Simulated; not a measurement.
Trial inputs on ScRu3

The reference input for the program (plane-wave DFT with PAW):

```yaml
crystal:
  lattice:
    - [3.938437, 0.0, 0.0]
    - [0.0, 3.938437, 0.0]
    - [0.0, 0.0, 3.938437]
  atoms:
    - { symbol: Sc, position: [0.0, 0.0, 0.0] }
    - { symbol: Ru, position: [0.0, 0.5, 0.5] }
    - { symbol: Ru, position: [0.5, 0.0, 0.5] }
    - { symbol: Ru, position: [0.5, 0.5, 0.0] }
basis:
  ecutwfc: 420
kpoints:
  mp_grid: { grid: [4, 4, 4] }
hamiltonian:
  xc: pbe
scf:
  occupations: { method: gaussian, width: 0.1 }
output:
  forces: true
  stress: true
  eigenvalues: true
```

Command:

```bash
dft run input.yaml --threads 1 --pin off --max-ram 1331MiB --backend cpu --events-out ev --progress --plain --runs-dir out
```

The run converges in 6 SCF iterations on 10 irreducible k-points: pressure -1.56 GPa, no gap.

Settings here are deliberately varied, not converged. Each trial's input is given as a difference from the reference's; energies are extrapolated to zero smearing where there is one, and pressure is positive in compression.

Trial 1:

```diff
 crystal:
   atoms:
-    - { symbol: Sc, position: [0.0, 0.0, 0.0] }
+    - { symbol: sc, position: [0.0, 0.0, 0.0] }
 scf:
+  convergence: { dr2_threshold: "1e-7 eV" }
+  max_iter: 95
```

The program refuses the input:

```text
Error: YAML parse error: error: line 7 column 17: `sc` is not an element symbol (H … Og, case-exact)
```

Next try, with these keys changed back:

```diff
 crystal:
   atoms:
-    - { symbol: sc, position: [0.0, 0.0, 0.0] }
+    - { symbol: Sc, position: [0.0, 0.0, 0.0] }
```

The run converges in 6 SCF iterations on 10 irreducible k-points: the reference's energy to 0.01 meV per atom, pressure -1.56 GPa, no gap. It warns that the SCF threshold is loose for the stress.

Trial 2:

```diff
 crystal:
   atoms:
-    - { symbol: Ru, position: [0.5, 0.0, 0.5] }
+    - { symbol: Ru2+, position: [0.5, 0.0, 0.5] }
 basis:
-  ecutwfc: 420
+  ecutwfc: 240
 scf:
+  max_iter: 52
```

The program refuses the input:

```text
Error: YAML parse error: error: line 9 column 17: `Ru2+` is not an element symbol (H … Og, case-exact)
```

Next try, with these keys changed back:

```diff
 crystal:
   atoms:
-    - { symbol: Ru2+, position: [0.5, 0.0, 0.5] }
+    - { symbol: Ru, position: [0.5, 0.0, 0.5] }
```

The run converges in 8 SCF iterations on 10 irreducible k-points: energy 1.62 eV per atom above the reference, pressure 5.50 GPa (unreliable at so low a cutoff), no gap. It warns that the cutoff lies under the recommended one, 420 eV for these potentials.

Trial 3:

```diff
 basis:
+  ecutrho_ratio: 3
 kpoints:
-  mp_grid: { grid: [4, 4, 4] }
+  mp_grid: { grid: [2, 2, 2] }
 hamiltonian:
+  hubbard:
+    sites: [{ species: Ru, l: d, u_eff: 6.0 }]
+    projectors: ortho-atomic
 scf:
+  convergence: { dr2_threshold: "1e-2 eV" }
```

The run converges in 7 SCF iterations on 4 irreducible k-points: pressure -0.51 GPa, no gap. It warns that the density cutoff lies under the recommended one; that the count of filled bands differs between k-points; that the SCF threshold is loose for the forces; that the SCF threshold is loose for the stress. Under a U the state reached may not be the lowest.

Trial 4:

```diff
 basis:
-  ecutwfc: 420
+  ecutwfc: "19 Ha"
 kpoints:
-  mp_grid: { grid: [4, 4, 4] }
+  mp_grid: { grid: [1, 1, 1], shift: [0.25, 0.25, 0.25] }
 hamiltonian:
+  dispersion: rvv10
 scf:
-  occupations: { method: gaussian, width: 0.1 }
+  occupations: { method: tetrahedron }
+  max_iter: 98
 output:
-  eigenvalues: true
+  eigenvalues: false
```

The program refuses the input:

```text
Error: inconsistent input (hamiltonian.dispersion, hamiltonian.xc): `dispersion: rvv10` has no transferable b for PBE exchange — Sabatini et al. (2013) fitted b=6.3 to rPW86, and the PBE refits of Peng & Perdew (2017) are task-dependent (b=6.6 S22 / b=10.0 layered). Use `xc: {exchange: rpw86 …
```

Next try, with these keys changed back:

```diff
 hamiltonian:
-  dispersion: rvv10
```

The run converges in 30 SCF iterations on 1 irreducible k-point: energy 207 meV per atom above the reference, pressure 2.09 GPa. It warns that the state wasn't tested for a lower one; that the tetrahedra were set aside for another filling of the bands.

Trial 5:

```diff
 basis:
+  ecutrho_ratio: 10
 kpoints:
+  band_path: { path: [[0, 0, 0], [0.5, 0, 0], [0.5, 0.5, 0.5]], npoints: 4 }
+  mesh: [4, 4, 4]
 scf:
-  occupations: { method: gaussian, width: 0.1 }
+  occupations: { method: fermi_dirac, width: "0.01 Ry" }
+  n_extra_bands: 2.5
+  max_iter: 91
```

The program refuses the input:

```text
Error: YAML parse error: error: line 17 column 3: unknown field `mesh`, expected one of mp_grid, list, band_path, initial_grid, further_shifts
```

Next try, without the unknown key:

```diff
 kpoints:
-  mesh: [4, 4, 4]
```

The program refuses the input:

```text
Error: YAML parse error: error: line 21 column 18: invalid u64
```

Next try, with these keys changed back:

```diff
 scf:
-  n_extra_bands: 2.5
```

The run converges in 6 SCF iterations on 10 irreducible k-points: energy 3.02 meV per atom below the reference, pressure -0.93 GPa, no gap.

Trial 6:

```diff
 kpoints:
-  mp_grid: { grid: [4, 4, 4] }
+  mp_grid: { kspacing: 0.57 }
 hamiltonian:
-  xc: pbe
+  xc: pbesol
```

The run converges in 7 SCF iterations on 4 irreducible k-points: pressure -9.06 GPa, no gap.